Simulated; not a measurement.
A run. Input:

Input:
```yaml
crystal:
  lattice:
    - [4.0465839531, -4.0970372241, 0.0]
    - [4.0465839531, 4.0970372241, 0.0]
    - [0.0, 0.0, 8.1505567393]
  atoms:
    - { symbol: Sr, position: [0.9892038349, 0.0107961651, 0.75] }
    - { symbol: Sr, position: [0.0107961651, 0.9892038349, 0.25] }
    - { symbol: Sr, position: [0.4937214736, 0.5062785264, 0.75] }
    - { symbol: Sr, position: [0.5062785264, 0.4937214736, 0.25] }
    - { symbol: Hf, position: [0.5, 0.0, 0.0] }
    - { symbol: Hf, position: [0.5, 0.0, 0.5] }
    - { symbol: Hf, position: [0.0, 0.5, 0.0] }
    - { symbol: Hf, position: [0.0, 0.5, 0.5] }
    - { symbol: O, position: [0.9570094752, 0.4484035531, 0.75] }
    - { symbol: O, position: [0.0429905248, 0.5515964469, 0.25] }
    - { symbol: O, position: [0.4484035531, 0.9570094752, 0.25] }
    - { symbol: O, position: [0.5515964469, 0.0429905248, 0.75] }
    - { symbol: O, position: [0.2148105982, 0.7851894018, 0.5456192278] }
    - { symbol: O, position: [0.7851894018, 0.2148105982, 0.4543807722] }
    - { symbol: O, position: [0.7851894018, 0.2148105982, 0.0456192278] }
    - { symbol: O, position: [0.2148105982, 0.7851894018, 0.9543807722] }
    - { symbol: O, position: [0.2882082557, 0.2882082557, 0.0] }
    - { symbol: O, position: [0.7117917443, 0.7117917443, 0.0] }
    - { symbol: O, position: [0.7117917443, 0.7117917443, 0.5] }
    - { symbol: O, position: [0.2882082557, 0.2882082557, 0.5] }
kpoints:
  mp_grid: { grid: [5, 5, 4] }
basis: { xc_grid: 2 }
hamiltonian:
  xc: pbesol
  pseudopotentials: { kind: paw }
scf:
  occupations: { method: gaussian, width: 0.01 }
relax:
  f_tol: 0.002
  max_steps: 60
  cell: { stress_tol: 0.015 }
output: { eigenvalues: true }
```

Output (shortened):

```
Pseudopotential: Sr, paw, valence charge 10
Pseudopotential: Hf, paw, valence charge 26
Pseudopotential: O, paw, valence charge 6
Functional definition: PBEsol
Crystal: 20 atoms, lattice volume = 270.256 Å³
Basis set: ecut = 420 eV, 5323 PW (Γ), exchange–correlation on 80×80×120 points (8 copies of the dense FFT grid, shifted against one another)
Bands: 130, of which v1, the nominal top of the filled ones, is band 108 counted from 1 (107 counted from 0)
Symmetry: 8 space group operations
Space group: Cmcm (ITA 63), of the structure as read, at distance tolerance 6.5e-5 Å
k-points: 27 of 100
SCF iter   1: F=—  HF=-83128.878787 eV  |F-HF|=—  |Δ(HF+E_count)|=         —  Δρ=1.66e-2  dr2=6.30e-1  ethr=1.77e-3  ⟨swp⟩=7.7  Hψ=14718  notcnv=0  defer=136
preconditioner: auto → Resta (q_TF=auto, 2.628 Å⁻¹)
SCF iter   2: F=—  HF=-83128.736194 eV  |F-HF|=—  |Δ(HF+E_count)|=   1.43e-1  Δρ=3.52e-3  dr2=1.56e-2  ethr=2.92e-4  ⟨swp⟩=2.6  Hψ=6785  notcnv=0  defer=442
SCF iter   3: F=—  HF=-83128.733342 eV  |F-HF|=—  |Δ(HF+E_count)|=   2.85e-3  Δρ=1.20e-3  dr2=2.66e-3  ethr=7.22e-6  ⟨swp⟩=2.0  Hψ=5597  notcnv=0  defer=442
SCF iter   4: F=—  HF=-83128.733638 eV  |F-HF|=—  |Δ(HF+E_count)|=   2.97e-4  Δρ=4.84e-4  dr2=4.66e-4  ethr=1.23e-6  ⟨swp⟩=2.3  Hψ=5267  notcnv=0  defer=442
SCF iter   5: F=—  HF=-83128.733458 eV  |F-HF|=—  |Δ(HF+E_count)|=   1.81e-4  Δρ=1.12e-4  dr2=2.59e-5  ethr=2.16e-7  ⟨swp⟩=2.2  Hψ=5585  notcnv=0  defer=442
SCF iter   6: F=—  HF=-83128.733440 eV  |F-HF|=—  |Δ(HF+E_count)|=   1.78e-5  Δρ=4.27e-5  dr2=5.47e-6  ethr=1.20e-8  ⟨swp⟩=2.0  Hψ=5984  notcnv=0  defer=442
SCF iter   7: F=—  HF=-83128.733439 eV  |F-HF|=—  |Δ(HF+E_count)|=   7.84e-7  Δρ=1.48e-5  dr2=5.07e-7  ethr=2.53e-9  ⟨swp⟩=2.0  Hψ=5441  notcnv=0  defer=442
SCF iter   8: F=—  HF=-83128.733439 eV  |F-HF|=—  |Δ(HF+E_count)|=   1.41e-8  Δρ=1.05e-5  dr2=2.58e-7  ethr=4.63e-11  ⟨swp⟩=12.9  Hψ=18805  notcnv=0
SCF iter   9: F=-83128.733439 eV  HF=-83128.733439 eV  |F-HF|=2.79e-8  |Δ(HF+E_count)|=   2.95e-8  Δρ=3.90e-6  dr2=4.10e-8  ethr=4.63e-11  ⟨swp⟩=2.4  Hψ=11118  notcnv=0
SCF 1 converged in 9 iterations: F = -83128.733439 eV  dr2 = 4.10e-8
relax step   1: F+E_penalty+E_count = -83128.73343901 eV  Δ(F+E_penalty+E_count) = +0.000e0 eV  max|allowed force component| = 5.262e-3 eV/Å  Δτ_max = 0.0000 Å  P = -0.022 GPa  Ω = 270.256 Å³  (9 SCF iters, dr2 threshold 1.00e-7 eV, accepted)
Crystal: 20 atoms, lattice volume = 270.205 Å³
iter 1 solved again at ethr=1.01e-8 eV; its pass at ethr=3.10e-3 eV (dr2=2.18e-5 eV) is discarded
SCF iter   1: F=—  HF=-83128.733666 eV  |F-HF|=—  |Δ(HF+E_count)|=         —  Δρ=8.43e-5  dr2=2.39e-5  ethr=1.01e-8  ⟨swp⟩=3.3  Hψ=13620  notcnv=0
preconditioner: auto → Resta (q_TF=auto, 2.628 Å⁻¹)
SCF iter   2: F=—  HF=-83128.733944 eV  |F-HF|=—  |Δ(HF+E_count)|=   2.77e-4  Δρ=4.08e-5  dr2=5.41e-6  ethr=1.01e-8  ⟨swp⟩=2.1  Hψ=5649  notcnv=0
SCF iter   3: F=—  HF=-83128.733635 eV  |F-HF|=—  |Δ(HF+E_count)|=   3.09e-4  Δρ=2.04e-5  dr2=1.28e-6  ethr=2.50e-9  ⟨swp⟩=2.0  Hψ=5806  notcnv=0
SCF iter   4: F=—  HF=-83128.733634 eV  |F-HF|=—  |Δ(HF+E_count)|=   3.15e-7  Δρ=4.84e-6  dr2=5.14e-8  ethr=5.93e-10  ⟨swp⟩=2.1  Hψ=5466  notcnv=0
SCF iter   5: F=—  HF=-83128.733634 eV  |F-HF|=—  |Δ(HF+E_count)|=   4.77e-9  Δρ=1.95e-6  dr2=7.54e-9  ethr=2.38e-11  ⟨swp⟩=2.0  Hψ=6261  notcnv=0
SCF iter   6: F=-83128.733634 eV  HF=-83128.733634 eV  |F-HF|=3.93e-10  |Δ(HF+E_count)|=   1.28e-9  Δρ=7.16e-7  dr2=9.99e-10  ethr=1.16e-12  ⟨swp⟩=5.8  Hψ=13179  notcnv=0
SCF 2 converged in 6 iterations: F = -83128.733634 eV  dr2 = 9.99e-10
relax step   2: F+E_penalty+E_count = -83128.73363442 eV  Δ(F+E_penalty+E_count) = -1.954e-4 eV  max|allowed force component| = 4.520e-3 eV/Å  Δτ_max = 0.0015 Å  P = +0.011 GPa  Ω = 270.205 Å³  energy of the carried Pulay correction = +1.925e-4 eV  (6 SCF …
Crystal: 20 atoms, lattice volume = 270.219 Å³
iter 1 solved again at ethr=1.86e-9 eV; its pass at ethr=3.10e-3 eV (dr2=4.03e-6 eV) is discarded
SCF iter   1: F=—  HF=-83128.733299 eV  |F-HF|=—  |Δ(HF+E_count)|=         —  Δρ=3.73e-5  dr2=4.57e-6  ethr=1.86e-9  ⟨swp⟩=3.0  Hψ=14052  notcnv=0
preconditioner: auto → Resta (q_TF=auto, 2.628 Å⁻¹)
SCF iter   2: F=—  HF=-83128.733590 eV  |F-HF|=—  |Δ(HF+E_count)|=   2.91e-4  Δρ=1.76e-5  dr2=9.81e-7  ethr=1.86e-9  ⟨swp⟩=2.0  Hψ=6264  notcnv=0
SCF iter   3: F=—  HF=-83128.733590 eV  |F-HF|=—  |Δ(HF+E_count)|=   2.88e-7  Δρ=8.37e-6  dr2=2.06e-7  ethr=4.54e-10  ⟨swp⟩=2.0  Hψ=5815  notcnv=0
SCF iter   4: F=—  HF=-83128.733590 eV  |F-HF|=—  |Δ(HF+E_count)|=   4.95e-8  Δρ=2.05e-6  dr2=8.40e-9  ethr=9.54e-11  ⟨swp⟩=2.1  Hψ=5453  notcnv=0
SCF iter   5: F=-83128.733590 eV  HF=-83128.733590 eV  |F-HF|=1.89e-10  |Δ(HF+E_count)|=  2.91e-11  Δρ=5.85e-7  dr2=6.30e-10  ethr=1.00e-12  ⟨swp⟩=5.9  Hψ=14035  notcnv=0
SCF 3 converged in 5 iterations: F = -83128.733590 eV  dr2 = 6.30e-10
relax step   3: F+E_penalty+E_count = -83128.73358954 eV  Δ(F+E_penalty+E_count) = +4.488e-5 eV  max|allowed force component| = 8.477e-4 eV/Å  Δτ_max = 0.0006 Å  P = +0.003 GPa  Ω = 270.219 Å³  energy of the carried Pulay correction = +1.411e-4 eV  (5 SCF …
Crystal: 20 atoms, lattice volume = 270.219 Å³
iter 1 solved again at ethr=3.88e-7 eV; its pass at ethr=3.10e-3 eV (dr2=8.37e-4 eV) is discarded
SCF iter   1: F=—  HF=-83128.733429 eV  |F-HF|=—  |Δ(HF+E_count)|=         —  Δρ=3.49e-6  dr2=7.33e-9  ethr=3.88e-7  ⟨swp⟩=5.9  Hψ=26218  notcnv=0
preconditioner: auto → Resta (q_TF=auto, 2.628 Å⁻¹)
SCF iter   2: F=—  HF=-83128.733395 eV  |F-HF|=—  |Δ(HF+E_count)|=   3.42e-5  Δρ=1.81e-6  dr2=3.16e-9  ethr=3.40e-12  ⟨swp⟩=4.8  Hψ=12574  notcnv=0
SCF iter   3: F=—  HF=-83128.733395 eV  |F-HF|=—  |Δ(HF+E_count)|=   1.40e-9  Δρ=1.18e-6  dr2=9.14e-10  ethr=1.46e-12  ⟨swp⟩=2.0  Hψ=4199  notcnv=0
SCF iter   4: F=—  HF=-83128.733395 eV  |F-HF|=—  |Δ(HF+E_count)|=   1.73e-9  Δρ=4.21e-7  dr2=2.87e-10  ethr=1.00e-12  ⟨swp⟩=2.0  Hψ=6265  notcnv=0
SCF iter   5: F=-83128.733395 eV  HF=-83128.733395 eV  |F-HF|=0.00e0  |Δ(HF+E_count)|=  2.91e-11  Δρ=4.92e-8  dr2=6.38e-12  ethr=1.00e-12  ⟨swp⟩=6.8  Hψ=19437  notcnv=0
SCF 4 converged in 5 iterations: F = -83128.733395 eV  dr2 = 6.38e-12
relax step   4: F+E_penalty+E_count = -83128.73339499 eV  Δ(F+E_penalty+E_count) = +1.946e-4 eV  max|allowed force component| = 8.497e-4 eV/Å  Δτ_max = 0.0000 Å  P = +0.002 GPa  Ω = 270.219 Å³  stress off target by 8.80e-3 GPa  SCF on the basis re-selected at …
basis re-selected at this cell: Δ(F+E_penalty+E_count) = +1.946e-4 eV, ΔP = -0.001 GPa vs the last step
the relaxation is at rest under the 8 symmetry operations that the run kept from its start: a minimum is not shown …
SCF converged after 5 iterations
Stability not checked: this state was not tested for a lower state beside it, because too few of the mixer's solves of this state at the end of the SCF gave a …
Free energy (F): -83128.733395 eV
Harris-Foulkes:  -83128.733395 eV  (|F-HF|=0.00e0)
Internal energy: -83128.733395 eV  (E = F + TS)
E sigma→0 (E₀):  -83128.733395 eV
Fermi energy:    12.919256 eV
--- Per-component energies (eV) ---
  E_band       = -432.441321
  E_kinetic    = 4775.623358
  E_local      = -32127.491957  (includes V_loc(G=0)·N_el)
  E_nonlocal   = -3554.085858
  E_hartree    = 14117.540091
  E_xc         = -2760.312778
  E_vxc        = -2843.347817  (∫ρ·V_xc dr)
  E_paw        = -39637.452290  (= ΣΔE_a)
  E_vpaw       = 5081.750990  (= ΣTr[D̂ρ^β])
  E_aug_tail   = 0.029717  (compensation charges beyond the density's cutoff)
  E_ewald      = -23948.548889
  E_core_change = 5.965211  (= ΣΔE_core)
  E_smearing   =  0.000000  (= −TS)
  E_closure    =  0.000000  (closes the sum)
  Σ components = -83128.733395   (vs F -83128.733395, Δ=0.00e0)
  [band-id]    e_kinetic+e_local+e_nonlocal+2·e_hartree+e_vxc+e_vpaw+e_augmentation_tail = -432.441386   (vs E_band -432.441321, Δ=-6.55e-5)
--- Forces (eV/Å), atoms counted from 1 ---
  atom   1  Sr     0.00000000    -0.00017955     0.00000000
  atom   2  Sr     0.00000000     0.00017955     0.00000000
  atom   3  Sr     0.00000000    -0.00033680     0.00000000
  atom   4  Sr     0.00000000     0.00033680     0.00000000
  atom   5  Hf     0.00000000     0.00000000     0.00000000
  atom   6  Hf     0.00000000     0.00000000     0.00000000
  atom   7  Hf     0.00000000     0.00000000     0.00000000
  atom   8  Hf     0.00000000     0.00000000     0.00000000
  atom   9  O      0.00049937    -0.00047288     0.00000000
  atom  10  O     -0.00049937     0.00047288     0.00000000
  atom  11  O      0.00049937     0.00047288     0.00000000
  atom  12  O     -0.00049937    -0.00047288     0.00000000
  atom  13  O      0.00000000     0.00051449    -0.00084966
  atom  14  O      0.00000000    -0.00051449     0.00084966
  atom  15  O      0.00000000    -0.00051449    -0.00084966
  atom  16  O      0.00000000     0.00051449     0.00084966
  atom  17  O      0.00070107     0.00000000     0.00000000
  atom  18  O     -0.00070107     0.00000000     0.00000000
  atom  19  O     -0.00070107     0.00000000     0.00000000
  atom  20  O      0.00070107     0.00000000     0.00000000
  max |Σ_I F_I| component: 8.67e-19 eV/Å
--- Stress (GPa, compression-positive) ---
        0.008803       0.000000       0.000000
        0.000000       0.003882       0.000000
        0.000000       0.000000      -0.007149
  P = ⅓ Tr σ = 0.0018 GPa (0.018 kbar)
--- Band table (eV; the first three rows and the last of 27) ---
  k-point 0: bands = ["-48.6043", "-48.6035", "-48.6026", "-48.6018", "-21.3535", "-21.3418", "-21.2053", "-21.1942", "-17.5966", "-17.5879", "-17.5848", "-17.5767", "-17.5726", "-17.5659", "-17.4478", "-17.4447", "-17.4311", "-17.4286", "-17.4216", …
  k-point 1: bands = ["-48.6042", "-48.6036", "-48.6025", "-48.6019", "-21.3518", "-21.3435", "-21.2036", "-21.1958", "-17.5927", "-17.5860", "-17.5735", "-17.5670", "-17.5650", "-17.5577", "-17.4644", "-17.4513", "-17.4438", "-17.4375", "-17.4208", …
  k-point 2: bands = ["-48.6039", "-48.6039", "-48.6022", "-48.6022", "-21.3477", "-21.3477", "-21.1997", "-21.1997", "-17.5888", "-17.5888", "-17.5697", "-17.5697", "-17.5150", "-17.5150", "-17.5056", "-17.5056", "-17.4414", "-17.4414", "-17.4188", …
  k-point 26: bands = ["-48.6032", "-48.6032", "-48.6029", "-48.6029", "-21.3467", "-21.3467", "-21.2014", "-21.2014", "-17.5781", "-17.5781", "-17.5717", "-17.5717", "-17.5128", "-17.5128", "-17.5119", "-17.5119", "-17.4505", "-17.4505", "-17.4143", …
--- Relaxed structure (3 steps of the walk, 3 accepted, 1 SCFs on fresh bases) ---
  F+E_penalty+E_count = -83128.73339499 eV   max|allowed force component| = 8.497e-4 eV/Å   (the final SCF, on the basis selected at the relaxed cell)
  cell:  # Å, volume = 270.2189 Å³
    - [4.0464237712211935, -4.096902995557212, 0.0]
    - [4.0464237712211935, 4.096902995557212, 0.0]
    - [0.0, 0.0, 8.15001930799145]
  atoms:
    - { symbol: Sr, position: [0.9890950799357894, 0.01090492006421051, 0.7500000000000001] }
    - { symbol: Sr, position: [0.01090492006421051, 0.9890950799357894, 0.25] }
    - { symbol: Sr, position: [0.49371267207893, 0.5062873279210699, 0.7500000000000001] }
    - { symbol: Sr, position: [0.5062873279210699, 0.49371267207893, 0.25] }
    - { symbol: Hf, position: [0.49999999999999994, -9.437314376795495e-42, 0.0] }
    - { symbol: Hf, position: [0.49999999999999994, 0.0, 0.5] }
    - { symbol: Hf, position: [-9.43731437679572e-42, 0.49999999999999994, 0.0] }
    - { symbol: Hf, position: [0.0, 0.49999999999999994, 0.5] }
    - { symbol: O, position: [0.957001479301726, 0.44845086233175324, 0.7500000000000001] }
    - { symbol: O, position: [0.042998520698274034, 0.5515491376682469, 0.25] }
    - { symbol: O, position: [0.44845086233175324, 0.957001479301726, 0.25] }
    - { symbol: O, position: [0.5515491376682469, 0.042998520698274034, 0.7500000000000001] }
    - { symbol: O, position: [0.21477111793970372, 0.7852288820602962, 0.5455915204090835] }
    - { symbol: O, position: [0.7852288820602962, 0.21477111793970372, 0.4544084795909165] }
    - { symbol: O, position: [0.7852288820602962, 0.21477111793970372, 0.0455915204090835] }
    - { symbol: O, position: [0.21477111793970372, 0.7852288820602962, 0.9544084795909166] }
    - { symbol: O, position: [0.28823879729470253, 0.28823879729470253, 0.0] }
    - { symbol: O, position: [0.7117612027052975, 0.7117612027052975, 0.0] }
    - { symbol: O, position: [0.7117612027052975, 0.7117612027052975, 0.5] }
    - { symbol: O, position: [0.28823879729470253, 0.28823879729470253, 0.5] }
```

Cost: around 5 core-minutes (rough) on shared cores.

The first step of the workflow began from a Materials Project structure, measured or hypothetical; the Crystallography Open Database files this formula in space group No. 63, but the cells were not matched. Whether it is the stable phase at ambient conditions was not checked. Symmetry was held in the PBEsol relaxation; its stability against distortions is not shown here. The run is not spin-polarised. Spin–orbit coupling is left out wherever it is not named.

Potentials: the later of the program's two PAW sets.

The program is a plane-wave DFT code.
